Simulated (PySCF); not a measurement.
A molecule has these computed properties:

| Property | Result |
|---|---|
| mean static polarisability (PBE/def2-TZVPD, PySCF; gas phase, geometry r2SCAN-D4/def2-TZVP) | 15.1 bohr³ |
| orbital gap (PBE/def2-TZVPD, PySCF; gas phase, geometry r2SCAN-D4/def2-TZVP) | 8.32 eV |
| dipole moment (M06-2X/def2-TZVPD, PySCF; gas phase, geometry r2SCAN-D4/def2-TZVP) | 0.00 D |
| mean static polarisability (HF/def2-TZVPD, PySCF; gas phase, geometry r2SCAN-D4/def2-TZVP) | 11.3 bohr³ |
| orbital gap (HF/def2-TZVPD, PySCF; gas phase, geometry r2SCAN-D4/def2-TZVP) | 18.11 eV |
| dipole moment (ωB97X/def2-TZVPD, PySCF; gas phase, geometry PBE0-D3(BJ)/def2-TZVP) | 0.00 D |
| dipole moment (HF/def2-TZVPD, PySCF; gas phase, geometry r2SCAN-D4/def2-TZVP) | 0.00 D |
| mean static polarisability (M06-2X/def2-TZVPD, PySCF; gas phase, geometry r2SCAN-D4/def2-TZVP) | 13.1 bohr³ |
| dipole moment (PBE/def2-TZVPD, PySCF; gas phase, geometry r2SCAN-D4/def2-TZVP) | 0.00 D |

### Question
Identify it.
A. BeCl2 (SMILES [Cl][Be][Cl])
B. BeO (SMILES [Be]=[O])
C. BeF2 (SMILES [F][Be][F])
D. C2H5Be+ (SMILES [Be+][CH2]C)

### Answer
C, BeF2 (SMILES [F][Be][F]). The others differ: BeO (SMILES [Be]=[O]) has dipole moment 6.83 D (ωB97X/def2-TZVPD, PySCF; gas phase, geometry B3LYP-D3(BJ)/def2-TZVPD) and dipole moment 6.76 D (M06-2X/def2-TZVPD, PySCF; gas phase, geometry B3LYP-D3(BJ)/def2-TZVPD); C2H5Be+ (SMILES [Be+][CH2]C) has orbital gap 2.25 eV (PBE/def2-TZVPD, PySCF; gas phase, geometry B3LYP-D3(BJ)/def2-TZVP) and mean static polarisability 48.3 bohr³ (PBE/def2-TZVPD, PySCF; gas phase, geometry B3LYP-D3(BJ)/def2-TZVP); BeCl2 (SMILES [Cl][Be][Cl]) has mean static polarisability 43.8 bohr³ (PBE/def2-TZVPD, PySCF; gas phase, geometry B3LYP-D3(BJ)/def2-TZVP) and orbital gap 6.95 eV (PBE/def2-TZVPD, PySCF; gas phase, geometry B3LYP-D3(BJ)/def2-TZVP).
